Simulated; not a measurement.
A starting guess for MgSe:

```xyz
2
Lattice="0.0000 2.6735 2.6735 2.6735 0.0000 2.6735 2.6735 2.6735 0.0000" Properties=species:S:1:pos:R:3 pbc="T T T"
Se     0.0000     0.0000     0.0000
Mg     2.6735     2.6735     2.6735
```

**Question.** What pressure does the unnamed program at the PBEsol level (PAW) find here?

**Answer.** 4.2 GPa.

**Question.** Cell and atoms are relaxed under the start's symmetry. What changes?

**Answer.** The volume grows by 5.9 % and the energy changes by -14 meV/atom; space group Fm-3m. Structure at the end of this first relaxation, on an 8×8×8 k-mesh:
```xyz
2
Lattice="0.0000 2.7253 2.7253 2.7253 0.0000 2.7253 2.7253 2.7253 0.0000" Properties=species:S:1:pos:R:3 pbc="T T T"
Se     0.0000     0.0000     0.0000
Mg     2.7253     2.7253     2.7253
```

The cell was relaxed with PBEsol under the symmetry of its start.

Potentials: the later of the program's two PAW sets.
